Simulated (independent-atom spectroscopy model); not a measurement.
Calculated: specular X-ray reflectivity by Parratt recursion with Névot-Croce roughness and Henke factors; no beam divergence or background; θ is the grazing angle of incidence, not 2θ. Photon energy 8047.8 eV (λ = 1.5406 Å).

**Question.** A film of SiC lies on Si (density 2.33 g/cm³, roughness 0.3 nm). What thickness, density and surface roughness give this curve?

(θ (°), log₁₀ R): (0.070, 0.00), (0.090, -0.01), (0.110, -0.01), (0.130, -0.01), (0.150, -0.01), (0.170, -0.01), (0.190, -0.02), (0.210, -0.02), (0.230, -0.03), (0.250, -0.07), (0.270, -0.67), (0.290, -0.74), (0.310, -1.03), (0.330, -1.56), (0.350, -1.31), (0.370, -1.43), (0.390, -1.90), (0.410, -1.94), (0.430, -1.76), (0.450, -1.89), (0.470, -2.28), (0.490, -2.38), (0.510, -2.17), (0.530, -2.19), (0.550, -2.47), (0.570, -2.76), (0.590, -2.58), (0.610, -2.47), (0.630, -2.60), (0.650, -2.92), (0.670, -3.01), (0.690, -2.80), (0.710, -2.76), (0.730, -2.94), (0.750, -3.25), (0.770, -3.22), (0.790, -3.02), (0.810, -3.02), (0.830, -3.24), (0.850, -3.51), (0.870, -3.40), (0.890, -3.23), (0.910, -3.25), (0.930, -3.49), (0.950, -3.73), (0.970, -3.57), (0.990, -3.42), (1.010, -3.46), (1.030, -3.71), (1.050, -3.92), (1.070, -3.74), (1.090, -3.60), (1.110, -3.65), (1.130, -3.90), (1.150, -4.09), (1.170, -3.90), (1.190, -3.76), (1.210, -3.83), (1.230, -4.08), (1.250, -4.24)

**Answer.** The curve was made with thickness 43.4 nm, density 3.08 g/cm³ and roughness 0.25 nm. In a fit the fringe spacing fixes the thickness, the fringe contrast, and the critical angle where the film's is the higher one, the density, and the decay at high angle the roughness. Three successive clear minima on this grid, from 0.95° to 1.15°, give λ/(2Δsin θ) ≈ 44 nm without a refraction correction.
